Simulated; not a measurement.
A starting guess for HfSi:

```
CELL_PARAMETERS angstrom
      0.00000     2.86610     2.86610
      2.86610     0.00000     2.86610
      2.86610     2.86610     0.00000
ATOMIC_POSITIONS crystal
  Si 0.00000 0.00000 0.00000
  Hf 0.50000 0.50000 0.50000
```

Question: What pressure does plane-wave PAW PBEsol find here?

Answer: -18.7 GPa.

Question: Cell and atoms are relaxed under the start's symmetry. What changes?

Answer: The volume shrinks by 21.3 % and the energy changes by -357 meV/atom; space group Fm-3m. Structure at the end of this first relaxation, on a coarse k-mesh:
```
CELL_PARAMETERS angstrom
      0.00000     2.64670     2.64670
      2.64670     0.00000     2.64670
      2.64670     2.64670     0.00000
ATOMIC_POSITIONS crystal
  Si 0.00000 0.00000 0.00000
  Hf 0.50000 0.50000 0.50000
```

The cell is a constructed one: a structure type filled with these elements; neither database checked (COD, Materials Project) lists it. COD files the formula under space group No. 62, so this cell is another polymorph or a model. Whether it is the stable phase at ambient conditions was not checked. The cell was relaxed with PBEsol under the symmetry of its start; its stability against distortions is not shown here. The run is not spin-polarised. Spin–orbit coupling is left out wherever it is not named.

Potentials: the later of the program's two PAW sets.
